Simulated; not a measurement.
Mg₂H₆Os:
```xyz
9
Lattice="0.0000 3.3092 3.3092 3.3092 0.0000 3.3092 3.3092 3.3092 0.0000" Properties=species:S:1:pos:R:3 pbc="T T T"
Mg     4.9638     4.9638     4.9638
Mg     1.6546     1.6546     1.6546
H      3.3092     3.3092     4.9265
H      3.3092     3.3092     1.6920
H      4.9265     3.3092     3.3092
H      1.6920     3.3092     3.3092
H      3.3092     4.9265     3.3092
H      3.3092     1.6920     3.3092
Os     0.0000     0.0000     0.0000
```

Relaxed with PBEsol. Special points in fractions of this cell's reciprocal vectors: Γ (0.000, 0.000, 0.000); X (0.500, 0.000, 0.500); U (0.625, 0.250, 0.625); K (0.375, 0.375, 0.750); L (0.500, 0.500, 0.500); W (0.500, 0.250, 0.750).

Question: List the band energies nearest the valence-band maximum at these points for plane-wave PAW PBEsol with spin–orbit coupling.

Answer: In eV from the valence-band maximum; about four levels below and three above (degenerate sets whole), none deeper than 8.9 eV; points with the same levels are listed once.

| k | below | above |
|---|---|---|
| Γ | -1.37 -1.37 -1.37 -1.37 -1.08 -1.08 | 5.66 5.66 6.32 6.32 |
| X | -0.40 -0.40 0.00 0.00 | 3.11 3.11 5.69 5.69 |
| U | -0.49 -0.49 -0.09 -0.09 | 3.72 3.72 5.69 5.69 |
| L | -0.72 -0.72 -0.46 -0.46 | 3.46 3.46 5.25 5.25 |
| W | -0.72 -0.72 -0.10 -0.10 | 4.45 4.45 5.53 5.53 |

Space group Fm-3m. The first step of the workflow began from a Materials Project structure, measured or hypothetical; the Crystallography Open Database copy checked does not list it. Its standing as an ambient phase is unchecked. The PBEsol relaxation kept the symmetry of its start; whether a distortion lowers the energy is not shown. No spin polarisation was allowed.

Potentials: the later of the program's two PAW sets.
